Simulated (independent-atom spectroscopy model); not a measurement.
Si₄P₄Os: X-ray fluorescence

Material: Si₄P₄Os, density 4.674 g/cm³ (from a DFT-relaxed cell). Calculated with the Sherman equation for a thick sample under monochromatic light: primary fluorescence only, ideal detector. Only a fixed set of main lines is modelled (Kα, Kβ; from Sc Lℓ, Lη, Lα, Lβ1-4,6,15, Lγ1-3; from Gd Mα and Mβ, which are rough), and Siegbahn partners within 80 eV are merged at their weighted mean. Lines under 1 keV or 0.3 % are left out.

Conditions: 15 keV photons, incidence 60°, take-off 40° from the surface.

```
energy (keV)  assignment  relative intensity  depth (μm)
       1.909    Os Mα1,2                 1.5        0.96
       1.977       Os Mβ                0.47        0.89
       7.822       Os Lℓ                 3.8         7.6
       8.904    Os Lα1,2               100.0         9.5
       9.336       Os Lη                 1.7          10
      10.176      Os Lβ4                 7.6          12
      10.217      Os Lβ6                 1.4          12
      10.354      Os Lβ1                75.4          12
      10.511      Os Lβ3                 9.6          12
      10.596   Os Lβ2,15                23.5          12
      12.096      Os Lγ1                12.1          10
      12.466    Os Lγ2,3                 3.3         8.9
```

The depth is the 1/e sampling depth of each line in this geometry.

No peak is listed for Si, P: its lines are not excited, lie outside the range or fall under the cut.
